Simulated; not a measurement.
## Al₃Ni₂ and its competing phases

Level of theory: DFT PBE, scalar-relativistic, plane waves, PAW. All cells share a 420 eV cutoff and Γ-centred k meshes spaced at most about 0.3 Å⁻¹ (about 0.25 or finer for metals, 2π included). No spin polarisation.

Energies over the elements count from the elements' standard structures at the same level, with no fitted energy shifts.

All energies are static (0 K, no zero-point motion).

The competitors are the elements and 8 reference phases of this chemical system (from databases or known types: Al2Ni3, Al3Ni, Al3Ni2, Al3Ni5, Al4Ni3, AlNi, AlNi2, AlNi3), relaxed at the same level; other known phases may be missing.

The candidate was reached from: random cell.

```
CELL_PARAMETERS angstrom
4.38438 0.00000 0.00000
0.00000 4.38438 0.00000
0.00000 0.00000 4.38438
ATOMIC_POSITIONS crystal
Al 0.50000 0.00000 0.00000
Al 0.00000 0.50000 0.00000
Al 0.00000 0.00000 0.50000
Ni 0.50000 0.50000 0.50000
Ni 0.00000 0.00000 0.00000
```

Q: Is it stable, and against what?

A: Not the lowest form: another structure of the same formula lies lower. Its formation energy is 0.161 eV/atom. The lowest competing phase at this composition is this:

```json
{"phase": "Al3Ni2", "space group": "P-3m1 (No. 164)", "source": "Materials Project", "share of atoms": "1.0000", "ΔE_f (eV/atom)": "-0.612"}
```

The candidate lies 0.77 eV/atom above this phase. The candidate matches no cell in the subsets of the Crystallography Open Database and the Materials Project at hand. The margin is far too high for a likely synthesis.
